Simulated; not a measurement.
Two-dimensional Ti$_{2}$CClF, first-principles data

Ti$_{2}$CClF:
```xyz
5
Lattice="3.1303 0.0000 0.0000 -1.5652 2.7109 0.0000 0.0000 0.0000 37.0000" Properties=species:S:1:pos:R:3 pbc="T T F"
F      0.0000     0.0000    15.9385
Ti     0.0000     1.8073    17.1486
C      1.5652     0.9036    18.2491
Ti     0.0000     0.0000    19.3684
Cl     0.0000     1.8073    21.0615
```
The layer is periodic in x and y and isolated along z.

Method: the unnamed program at the r²SCAN+D4 level (PAW). Lattice and atoms are relaxed at this level; other levels are named.

**Structure**

```yaml
In-plane lattice: a = 3.130 Å
distance_between_the_outermost_nuclei: 5.12 Å
```

**Electronic structure**

```yaml
electronic_character: metallic
work_function: 4.47 from the upper, 4.65 eV from the lower vacuum level
step_of_the_vacuum_level_across_the_layer: 0.18 eV
```

**Charges**

```yaml
bader_charges: F -0.80, Ti +1.70 to +1.82, C -2.04, Cl -0.68 e
```

Space group P3m1 (Janus MXene-type). The layer was typed in or built on a layer type; whether it exists free-standing was not checked. The r²SCAN+D4 relaxation kept the symmetry of its start; its stability against distortions is not shown here. The run is not spin-polarised. Without spin polarisation and U, an open-shell compound can come out a false metal.

Potentials: the later of the program's two PAW sets.
